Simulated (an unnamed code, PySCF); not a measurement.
Name substances whose values fall in all of these windows: highest occupied level -7.7 to -5.1 eV (M06-2X/def2-TZVPD, PySCF); atomisation energy De 320 to 400 kcal/mol (CCSD(T)/CBS(def2-TZVPPD,def2-QZVPPD), the unnamed code); dipole moment 4.7 to 6.6 D (r2SCAN/def2-TZVPD, PySCF).

One answer among several that fit: 

```
substance                 highest occupied level  atomisation energy De  dipole moment                                                                                                                                                              conditions
------------------------  ----------------------  ---------------------  -------------  ----------------------------------------------------------------------------------------------------------------------------------------------------------------------
CH3Li (SMILES [Li][CH3])                -6.16 eV         355.7 kcal/mol         5.67 D  gas phase, geometry B3LYP-D3(BJ)/def2-TZVPD; geometry B3LYP-D3(BJ)/def2-TZVP (unnamed code). Frozen core, no spin-orbit coupling; gas phase, geometry PBE0-D3(BJ)/def2-TZVPD
```

Stability and synthesis are not judged here.
